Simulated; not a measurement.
Relaxed-ion elastic tensor of Ga2O3 in space group C2/m (No. 12; Pearson symbol mS20) in GPa (Voigt order), PBEsol in a plane-wave PAW code; density 5.90 g/cm³, 10.56 Å³ per atom.

```
  223    117    130    0.0  -17.4    0.0
  117    332   79.9    0.0   11.6    0.0
  130   79.9    327    0.0    7.6    0.0
  0.0    0.0    0.0   51.8    0.0   18.4
-17.4   11.6    7.6    0.0   65.9    0.0
  0.0    0.0    0.0   18.4    0.0   91.7
```

### Question
Is the crystal mechanically stable?

### Answer
Yes: the smallest eigenvalue of C is 44.7 GPa.

### Question
Work out the Voigt, Reuss and Hill averages.

### Answer
K_V = 171, K_R = 168, K_H = 169; G_V = 78.9, G_R = 66.9, G_H = 72.9 GPa.

### Question
Give Young's modulus, Poisson's ratio, Pugh's ratio and the universal anisotropy index.

### Answer
E = 9KG/(3K + G) = 191 GPa; ν = 0.31; K/G = 2.32 (ductile by the Pugh limit of 1.75); A_U = 5G_V/G_R + K_V/K_R − 6 = 0.91.

### Question
Estimate the sound speeds and the Debye temperature.

### Answer
v_l = √((K + 4G/3)/ρ) = 6720 m/s, v_t = √(G/ρ) = 3520 m/s, mean 3930 m/s; Θ = (h/k)(3n/4πV)^(1/3) v_m = 534 K.

### Question
How much does each axis shrink under pressure?

### Answer
Linear compressibilities β_i = Σ_j S_ij (j = 1 to 3): x 2.7, y 1.7, z 1.6 per TPa.

Symmetry was held in the PBEsol relaxation.

Potentials: the earlier of the program's two PAW sets. The files were generated under PBE; for other functionals the program regenerates the frozen cores, and for LDA and PBEsol the local potential too.
